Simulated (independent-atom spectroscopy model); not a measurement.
# YSeF: photoelectron survey

Material: YSeF, density 4.861 g/cm³ (from a cell in the Crystallography Open Database). Peak areas are calculated for a homogeneous solid (computed cross sections, dipole angular factors, TPP-2M paths, tabulated binding energies of the elements, no chemical shifts). The TPP-2M gap parameter is set to 0, which shortens the paths if the solid is an insulator. Listed are full shells bound by more than 14 eV, with kinetic energy above 150 eV and area above 1 % of the strongest (a doublet is listed only if both partners pass the cuts on binding and kinetic energy, and then whole if its stronger partner passes 1 %); Auger lines and the 2s levels of N, O and F are left out, and shallow levels are bands in real solids.

Conditions: photon energy 1486.7 eV, 54.7° between source and analyser.

```tsv
binding energy (eV)	assignment	relative intensity
23.1	Y 4p3/2	14.7
24.4	Y 4p1/2	7.7
43.8	Y 4s	8.0
54.6	Se 3d5/2	32.7
55.5	Se 3d3/2	22.5
155.8	Y 3d5/2	80.5
157.7	Y 3d3/2	55.3
160.7	Se 3p3/2	68.5
166.5	Se 3p1/2	35.4
229.6	Se 3s	31.6
298.8	Y 3p3/2	100.0
310.6	Y 3p1/2	51.1
392.0	Y 3s	39.7
685.4	F 1s	69.1
```
